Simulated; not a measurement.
ZrAu2:
```
CELL_PARAMETERS angstrom
     -1.79770     1.79770     4.42515
      1.79770    -1.79770     4.42515
      1.79770     1.79770    -4.42515
ATOMIC_POSITIONS crystal
  Zr 0.00000 0.00000 0.00000
  Au 0.66797 0.66797 0.00000
  Au 0.33203 0.33203 0.00000
```

Relaxed with PBE. Special points in fractions of this cell's reciprocal vectors: Γ (0.000, 0.000, 0.000); X (0.000, 0.000, 0.500); P (0.250, 0.250, 0.250); N (0.000, 0.500, 0.000); M (0.500, 0.500, -0.500); S (0.291, 0.709, -0.291); S0 (-0.291, 0.291, 0.291); R (-0.083, 0.083, 0.500); G (0.500, 0.500, -0.083).

Task: List the band energies nearest the Fermi level at these points for plane-wave PAW PBE.

Result: In eV from the Fermi level; about four levels below and three above (degenerate sets whole), none deeper than 8.9 eV; points with the same levels are listed once.

```
k                    below           above
-  -----------------------  --------------
Γ  -4.80 -4.80 -3.69 -2.02  0.01 0.29 0.29
X  -4.01 -3.48 -2.32 -1.17  0.72 0.82 1.12
P  -3.39 -1.94 -1.94 -0.11  2.57 2.57 3.09
N  -3.69 -3.60 -2.90 -0.30  0.04 0.92 1.32
M  -4.38 -4.09 -3.37 -0.14  1.90 1.90 2.01
S  -3.64 -3.41 -2.87 -2.21  0.47 1.05 1.08
R  -3.95 -3.51 -2.79 -0.90  0.75 1.18 1.74
```

Space group I4/mmm (MoSi2 or CaC2 type). The first step of the workflow began from a Materials Project structure, measured or hypothetical; the Crystallography Open Database copy checked does not list it. With Zr and Au taken as one species the cell has the higher symmetry I4/mmm, so it may be an ordered model of a mixed-site phase. Its standing as an ambient phase is unchecked. The PBE relaxation kept the symmetry of its start; its stability against distortions is not shown here. No spin polarisation was allowed. Spin–orbit coupling is left out wherever it is not named.

Potentials: the later of the program's two PAW sets.
